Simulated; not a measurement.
Consider the following.

TeO$_{2}$:
```xyz
12
Lattice="4.5016 0.0000 0.0000 0.0000 5.1417 0.0000 0.0000 0.0000 8.8410" Properties=species:S:1:pos:R:3 pbc="T T T"
Te     1.7330     0.2320     5.3390
Te     0.5178     4.9097     0.9185
Te     3.9838     2.3388     3.5020
Te     2.7686     2.8029     7.9225
O      3.5131     0.7323     4.7799
O      3.2393     4.4094     0.3594
O      1.2623     1.8386     4.0611
O      0.9885     3.3032     8.4816
O      0.7196     3.8864     2.4777
O      1.5312     1.2553     6.8982
O      2.9704     3.8262     6.3633
O      3.7820     1.3155     1.9428
```

This is the PBE-relaxed structure. Cartesian axes are those of the cell as given.

All from PBE in a plane-wave PAW code, unless another level is named. Predict the smallest direct gap on the standard path.

3.18 eV.

Give the band gap.

2.93 eV (indirect).

What about the conduction-band minimum?

off the standard path, at k = (0.370, 0.292, 0.000).

And the valence-band maximum?

on the Γ–X line, 17 % of the way from Γ (k = -0.083, 0.000, 0.000).

Space group P2_12_12_1. The first step of the workflow began from a Materials Project structure, measured or hypothetical; the Crystallography Open Database files this formula in space group No. 19, but the cells were not matched. Whether it is the stable phase at ambient conditions was not checked. The cell was relaxed with PBE under the symmetry of its start; its stability against distortions is not shown here. Scalar-relativistic: spin–orbit coupling is off unless named, which matters more the heavier the elements.

Potentials: the earlier of the program's two PAW sets.
